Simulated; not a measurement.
Fields on a plane of TaC (rock salt)

```xyz
2
Lattice="0.0000 2.2312 2.2312 2.2312 0.0000 2.2312 2.2312 2.2312 0.0000" Properties=species:S:1:pos:R:3 pbc="T T T"
C      0.0000     0.0000     0.0000
Ta     2.2312     2.2312     2.2312
```

The slice is a {110} plane (indices of the conventional cell) through the point (0.500, 0.500, 0.500) (fractional), spanned by u = [100] and v = [1 -1 -1] in vectors of this cell: u (3.16 Å) and v (4.46 Å, at 90° to u). It covers one period; positions are fractions (u, v).

Atoms on it: C at (0.00, 0.50); Ta at (0.00, 0.00).

Calculation: r2SCAN (plane waves to 500 eV, PAW, scalar-relativistic). k mesh 18×18×18. Inside the PAW spheres the values are not all-electron values, and peaks at nuclei hang on which shells count as valence. Spin-orbit coupling is left out, though Ta is heavy. TaC is run without spin polarisation. TaC was relaxed with its symmetry unable to fall.

```
|xxxxxx889966220000112211000022669988xxxx|
|xxxx7799885511000011221100001155889988xx|
|8888999977330000001111110000003377999988|
|9999887744110000001111110000001144778899|
|6666443311000000000011000000000011334466|
|2211110000000000000000000000000000001111|
|1111111111111111110000001111111111111111|
|5555555555443322111100111122334455555555|
|9999998888665533221111112233556688889999|
|9999999999886644331111113344668899999999|
|7788999999997755332211223355779999999988|
|xxxx7799999988664422222244668899999977xx|
|xxxxxx889999886644222222446688999988xxxx|
|xxxxxx779999886644332233446688999977xxxx|
|xxxxxx889999886644222222446688999988xxxx|
|xxxx7799999988664422222244668899999977xx|
|7788999999997755332211223355779999999988|
|9999999999886644331111113344668899999999|
|9999998888665533221111112233556688889999|
|5555555555443322111100111122334455555555|
|1111111111111111110000001111111111111111|
|2211110000000000000000000000000000001111|
|6666443311000000000011000000000011334466|
|9999887744110000001111110000001144778899|
|8888999977330000001111110000003377999988|
|xxxx8899885511000011221100001155889977xx|
|xxxxxx889966220000112211000022669988xxxx|
|xxxxxx889977220000112211000022779988xxxx|
```
Scale: ten equal steps from 0.11 (start of '0') to 0.78 (end of '9'), in the order '0123456789'. Values: electron localisation function (ELF). The map has 20 points along u (two characters each, u = 0 at the left) and 28 along v (v = 0 in the bottom row). Points within 0.4 Å of a nucleus are blanked (x), as the pseudised field means little there.

```
|xxxxxxxxxxxx000033667766330000xxxxxxxxxx|
|xxxxxxxxxxxx000044777777440000xxxxxxxxxx|
|xxxxxxxxxx0000115577887755110000xxxxxxxx|
|xxxxxxxxxx0000446688998866440000xxxxxxxx|
|xxxxxx000000225588999999885522000000xxxx|
|0000000000335577889999998877553300000000|
|0000002244667788999999999988776644220000|
|1122335566888899999999999999888866553322|
|xxxxxx557788999999999999999999887755xxxx|
|xxxxxxxxxx8899999999999999999988xxxxxxxx|
|xxxxxxxxxx6688888888888888888866xxxxxxxx|
|xxxxxxxxxxxx778888887788888877xxxxxxxxxx|
|xxxxxxxxxxxx667777777777777766xxxxxxxxxx|
|xxxxxxxxxxxx667777777777777766xxxxxxxxxx|
|xxxxxxxxxxxx667777777777777766xxxxxxxxxx|
|xxxxxxxxxxxx778888887788888877xxxxxxxxxx|
|xxxxxxxxxx6688888888888888888866xxxxxxxx|
|xxxxxxxxxx8899999999999999999988xxxxxxxx|
|xxxxxx557788999999999999999999887755xxxx|
|1122335566888899999999999999888866553322|
|0000002244667788999999999988776644220000|
|0000000000335577889999998877553300000000|
|xxxxxx000000225588999999885522000000xxxx|
|xxxxxxxxxx0000446688998866440000xxxxxxxx|
|xxxxxxxxxx0000115577887755110000xxxxxxxx|
|xxxxxxxxxxxx000044777777440000xxxxxxxxxx|
|xxxxxxxxxxxx000033667766330000xxxxxxxxxx|
|xxxxxxxxxxxx000033667766330000xxxxxxxxxx|
```
Scale: ten equal steps from 4.00 (start of '0') to 12.94 (end of '9'), in the order '0123456789'. Values: electrostatic potential energy of an electron, from the cell's mean, in eV. The map has 20 points along u (two characters each, u = 0 at the left) and 28 along v (v = 0 in the bottom row). Points within 0.9 Å of a nucleus are blanked (x), as the pseudised field means little there. Values under 4 eV are set to 4. The zero, the cell's mean, hangs on the PAW cores.

- Density on the C–Ta line (2.23 Å) at its density minimum, 1.1 Å from C: 0.56 e/Å³
- ELF at that point: 0.3
